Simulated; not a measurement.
# How far is this AlO4 from the hull?

Theory: DFT PBE, scalar-relativistic, plane waves, PAW. Settings: cutoff 420 eV, Γ-centred meshes spaced at most about 0.3 Å⁻¹, and about 0.25 Å⁻¹ or finer for metals (2π included), Gaussian smearing. Spin is collinear in cells that carry moments; the others ran without spin or lost their moments.

Formation energies are uncorrected and refer to the elements' standard structures at the same level (O₂ as a molecule).

Temperature and zero-point effects are left out. The magnetic state reached may not be the lowest.

The competitors are the elements and 4 reference phases of this chemical system (from databases or known types: Al11O18, Al2O, Al2O3, AlO2), relaxed at the same level; some compounds that the Crystallography Open Database lists (AlO) aren't among them, so the margin is a lower bound.

The candidate was reached from: SiF4 type (I-43m), changed on relaxing.

```cif
data_structure
_symmetry_space_group_name_H-M 'Im-3m'
_symmetry_Int_Tables_number 229
_cell_length_a 4.5400
_cell_length_b 4.5400
_cell_length_c 4.5400
_cell_angle_alpha 90.000
_cell_angle_beta 90.000
_cell_angle_gamma 90.000
_cell_volume 93.57
loop_
_atom_site_label
_atom_site_type_symbol
_atom_site_symmetry_multiplicity
_atom_site_Wyckoff_symbol
_atom_site_fract_x
_atom_site_fract_y
_atom_site_fract_z
_atom_site_occupancy
Al1 Al 2 a 0.00000 0.00000 0.00000 1
O1 O 8 c 0.25000 0.25000 0.25000 1
```

Q: Where does it stand against these competitors?

A: Not stable. Its formation energy is -0.193 eV/atom. The lowest competing mixture at this composition is this:

```tsv
phase	space group	source	share of atoms	ΔE_f (eV/atom)
O₂ gas	-	element	0.5000	0.000
Al2O3	R-3c (No. 167)	Materials Project	0.5000	-2.978
```

The mixture lies at -1.489 eV/atom, and the candidate lies at least 1.30 eV/atom above it. The candidate matches no cell in the subsets of the Crystallography Open Database and the Materials Project at hand. Such a cell could exist only far from equilibrium. It carries parallel moments up to 0.5 μB.
